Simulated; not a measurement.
Input file for the program:

Input:
```yaml
crystal:
  lattice:
    - [1.4322531098, -5.701391036, 0.0]
    - [1.4322531098, 5.701391036, 0.0]
    - [0.0, 0.0, 4.7167969191]
  atoms:
    - { symbol: Zr, position: [0.662505697, 0.337494303, 0.25] }
    - { symbol: Ag, position: [0.9297229605, 0.0702770395, 0.25] }
    - { symbol: Zr, position: [0.337494303, 0.662505697, 0.75] }
    - { symbol: Ag, position: [0.0702770395, 0.9297229605, 0.75] }
kpoints:
  mp_grid: { grid: [15, 15, 9] }
basis: { xc_grid: 2 }
hamiltonian:
  xc: pbesol
  pseudopotentials: { paw: { folder: ./paw }, kind: paw }
scf:
  occupations: { method: gaussian, width: 0.1 }
relax:
  f_tol: 0.002
  max_steps: 60
  cell: { stress_tol: 0.015 }
output: { eigenvalues: true }
```

Output (shortened):

```
basis.fft_grid_basis auto: the FFT boxes are laid along the combinations [[1, 1, 0], [0, 1, 0], [0, 0, 1]] of the cell's own vectors, 2.865, 5.879 and 4.717 Å …
Pseudopotential: Zr, paw, valence charge 12
Pseudopotential: Ag, paw, valence charge 19
Functional definition: PBEsol
Crystal: 4 atoms, lattice volume = 77.033 Å³
Basis set: ecut = 420 eV, 1513 PW (Γ), FFT grids on a1+a2, a2, a3, exchange–correlation on 40×80×64 points (8 copies of the dense FFT grid, shifted against one another)
Bands: 38, of which v1, the nominal top of the filled ones, is band 31 counted from 1 (30 counted from 0)
Symmetry: 8 space group operations
Space group: Cmcm (ITA 63), of the structure as read, at distance tolerance 4.3e-5 Å
k-points: 320 of 2025
SCF 1 converged in 10 iterations: F = -23302.115850 eV  dr2 = 4.02e-9
relax step   1: F+E_penalty+E_count = -23302.11585027 eV  Δ(F+E_penalty+E_count) = +0.000e0 eV  max|allowed force component| = 5.516e-2 eV/Å  Δτ_max = 0.0000 Å  P = -0.041 GPa  Ω = 77.033 Å³  (10 SCF iters, dr2 threshold 1.00e-7 eV, accepted)
Crystal: 4 atoms, lattice volume = 76.693 Å³
SCF 2 converged in 6 iterations: F = -23302.114113 eV  dr2 = 7.05e-8
relax step   2: F+E_penalty+E_count = -23302.11411291 eV  Δ(F+E_penalty+E_count) = +1.737e-3 eV  max|allowed force component| = 1.330e-1 eV/Å  Δτ_max = 0.0256 Å  P = +0.396 GPa  Ω = 76.693 Å³  energy of the carried Pulay correction = +7.870e-5 eV  (6 SCF …
Crystal: 4 atoms, lattice volume = 76.991 Å³
SCF 3 converged in 9 iterations: F = -23302.116920 eV  dr2 = 2.33e-12
relax step   3: F+E_penalty+E_count = -23302.11692021 eV  Δ(F+E_penalty+E_count) = -1.070e-3 eV  max|allowed force component| = 8.008e-3 eV/Å  Δτ_max = 0.0087 Å  P = -0.002 GPa  Ω = 76.991 Å³  energy of the carried Pulay correction = +9.828e-6 eV  (9 SCF iters, accepted)
Crystal: 4 atoms, lattice volume = 76.905 Å³
SCF 4 converged in 6 iterations: F = -23302.117010 eV  dr2 = 1.41e-10
relax step   4: F+E_penalty+E_count = -23302.11701020 eV  Δ(F+E_penalty+E_count) = -8.999e-5 eV  max|allowed force component| = 5.960e-3 eV/Å  Δτ_max = 0.0013 Å  P = +0.151 GPa  Ω = 76.905 Å³  energy of the carried Pulay correction = +2.968e-5 eV  (6 SCF …
Crystal: 4 atoms, lattice volume = 76.997 Å³
SCF 5 converged in 6 iterations: F = -23302.117040 eV  dr2 = 1.73e-10
relax step   5: F+E_penalty+E_count = -23302.11703972 eV  Δ(F+E_penalty+E_count) = -2.952e-5 eV  max|allowed force component| = 1.704e-4 eV/Å  Δτ_max = 0.0005 Å  P = +0.009 GPa  Ω = 76.997 Å³  energy of the carried Pulay correction = +8.304e-6 eV  (6 SCF …
Crystal: 4 atoms, lattice volume = 77.003 Å³
SCF 6 converged in 6 iterations: F = -23302.117039 eV  dr2 = 3.03e-12
relax step   6: F+E_penalty+E_count = -23302.11703895 eV  Δ(F+E_penalty+E_count) = +7.691e-7 eV  max|allowed force component| = 1.765e-4 eV/Å  Δτ_max = 0.0001 Å  P =  0.000 GPa  Ω = 77.003 Å³  energy of the carried Pulay correction = +7.012e-6 eV  (6 SCF …
Crystal: 4 atoms, lattice volume = 77.003 Å³
SCF 7 converged in 9 iterations: F = -23302.117021 eV  dr2 = 5.05e-18
relax step   7: F+E_penalty+E_count = -23302.11702128 eV  Δ(F+E_penalty+E_count) = +1.767e-5 eV  max|allowed force component| = 1.280e-4 eV/Å  Δτ_max = 0.0000 Å  P = +0.000 GPa  Ω = 77.003 Å³  stress off target by 3.42e-3 GPa  SCF on the basis re-selected at …
SCF converged after 9 iterations
Stability not checked: this state was not tested for a lower state beside it, because too few of the mixer's solves of this state at the end of the SCF gave a …
Free energy (F): -23302.117021 eV
Harris-Foulkes:  -23302.117021 eV  (|F-HF|=3.64e-12)
Internal energy: -23302.094913 eV  (E = F + TS)
E sigma→0 (E₀):  -23302.105967 eV
Entropy (-TS):   -0.022108 eV (-5.527 meV/atom)
Fermi energy:    16.179410 eV
--- Per-component energies (eV) ---
  E_band       = -675.346956
  E_kinetic    = 1567.504820
  E_local      = -6225.626052  (includes V_loc(G=0)·N_el)
  E_nonlocal   = 220.107880
  E_hartree    = 2858.664757
  E_xc         = -625.328454
  E_vxc        = -769.136425  (∫ρ·V_xc dr)
  E_paw        = -13592.073544  (= ΣΔE_a)
  E_vpaw       = -1185.527359  (= ΣTr[D̂ρ^β])
  E_aug_tail   = 0.000665  (compensation charges beyond the density's cutoff)
  E_ewald      = -7506.321907
  E_core_change = 0.976922  (= ΣΔE_core)
  E_smearing   = -0.022108  (= −TS)
  E_closure    = 0.000000  (closes the sum)
  Σ components = -23302.117021   (vs F -23302.117021, Δ=0.00e0)
--- Forces (eV/Å), atoms counted from 1 ---
  atom   1  Zr     0.00000000     0.00001186     0.00000000
  atom   2  Ag     0.00000000    -0.00012800     0.00000000
  atom   3  Zr     0.00000000    -0.00001186     0.00000000
  atom   4  Ag     0.00000000     0.00012800     0.00000000
  max |Σ_I F_I| component: 0.00e0 eV/Å
--- Stress (GPa, compression-positive) ---
       -0.003424       0.000000       0.000000
        0.000000       0.000603       0.000000
        0.000000       0.000000       0.002840
  P = ⅓ Tr σ = 0.0000 GPa (0.000 kbar)
--- Band table (eV; the first three rows and the last of 320) ---
  k-point 0: bands = ["-76.3256", "-76.3182", "-39.8494", "-39.8011", "-39.7804", "-39.7747", "-39.7231", "-39.7147", "-32.5420", "-32.4937", "-10.7655", "-10.7245", "-10.5446", "-10.5043", "-9.8997", "-9.8382", "9.0772", "10.0473", "10.1659", "10.3684", …
  k-point 1: bands = ["-76.3254", "-76.3185", "-39.8485", "-39.8042", "-39.7787", "-39.7743", "-39.7228", "-39.7149", "-32.5405", "-32.4950", "-10.7687", "-10.7274", "-10.5401", "-10.5053", "-9.8980", "-9.8402", "9.1851", "10.0707", "10.1581", "10.2795", …
  k-point 2: bands = ["-76.3248", "-76.3191", "-39.8459", "-39.8111", "-39.7755", "-39.7733", "-39.7221", "-39.7156", "-32.5360", "-32.4989", "-10.7751", "-10.7360", "-10.5297", "-10.5071", "-9.8928", "-9.8457", "9.4847", "10.0916", "10.1467", "10.2488", …
  k-point 319: bands = ["-76.3226", "-76.3213", "-39.8355", "-39.8280", "-39.7715", "-39.7714", "-39.7196", "-39.7181", "-32.5205", "-32.5125", "-10.7920", "-10.7799", "-10.5031", "-10.4963", "-9.8748", "-9.8641", "10.0920", "10.1563", "10.3056", "10.3867", …
--- Relaxed structure (6 steps of the walk, 5 accepted, 1 SCFs on fresh bases) ---
  F+E_penalty+E_count = -23302.11702128 eV   max|allowed force component| = 1.280e-4 eV/Å   (the final SCF, on the basis selected at the relaxed cell)
  cell:  # Å, volume = 77.0028 Å³
    - [1.4378426374259692, -5.701928811883263, 1.3544994764045595e-18]
    - [1.4378426374259692, 5.701928811883263, -1.3544994764045602e-18]
    - [0.0, -1.1205859968008676e-18, 4.696165330994761]
  atoms:
    - { symbol: Zr, position: [0.6632134615644459, 0.33678653843555406, 0.24999999999999997] }
    - { symbol: Ag, position: [0.9300489492734714, 0.06995105072652857, 0.24999999999999997] }
    - { symbol: Zr, position: [0.33678653843555406, 0.6632134615644459, 0.75] }
    - { symbol: Ag, position: [0.06995105072652857, 0.9300489492734714, 0.75] }
```

Cost: around 4 core-minutes (rough) on shared cores.

The start of the workflow was typed in or built on a structure type; neither database checked (COD, Materials Project) lists it. COD files the formula under space group No. 129, so this cell is another polymorph or a model. Whether it is the stable phase at ambient conditions was not checked. The cell was relaxed with PBEsol under the symmetry of its start; whether a distortion lowers the energy is not shown. The run is not spin-polarised. Scalar-relativistic: spin–orbit coupling is off unless named, which matters more the heavier the elements.

Potentials: the earlier of the program's two PAW sets. The files were generated under PBE; for other functionals the program regenerates the frozen cores, and for LDA and PBEsol the local potential too.

The program is a plane-wave DFT code.
